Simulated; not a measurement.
A starting guess for Nb₂AlB₂:

```
CELL_PARAMETERS angstrom
      1.53080    -5.78720     0.00000
      1.53080     5.78720     0.00000
      0.00000     0.00000     3.03220
ATOMIC_POSITIONS crystal
  Al 0.00000 0.00000 0.00000
  Nb 0.35307 0.64693 0.50000
  Nb 0.64693 0.35307 0.50000
  B  0.20579 0.79421 0.00000
  B  0.79421 0.20579 0.00000
```

Question: What pressure and largest force component does PBE (plane waves, PAW) find here?

Answer: 39.2 GPa and 2.30 eV/Å.

Question: Cell and atoms are relaxed under the start's symmetry. What changes?

Answer: The volume grows by 13.6 % and the energy changes by -213 meV/atom; space group Cmmm. Structure at the end of this first relaxation, on a coarse k-mesh:
```
CELL_PARAMETERS angstrom
      1.57679    -5.82963     0.00000
      1.57679     5.82963     0.00000
      0.00000     0.00000     3.31894
ATOMIC_POSITIONS crystal
  Al 0.00000 0.00000 0.00000
  Nb 0.35760 0.64240 0.50000
  Nb 0.64240 0.35760 0.50000
  B  0.21084 0.78916 0.00000
  B  0.78916 0.21084 0.00000
```

The start of the workflow was typed in or built on a structure type; neither database checked (COD, Materials Project) lists it. Its standing as an ambient phase is unchecked. Symmetry was held in the PBE relaxation; whether a distortion lowers the energy is not shown. No spin polarisation was allowed.

Potentials: the later of the program's two PAW sets.
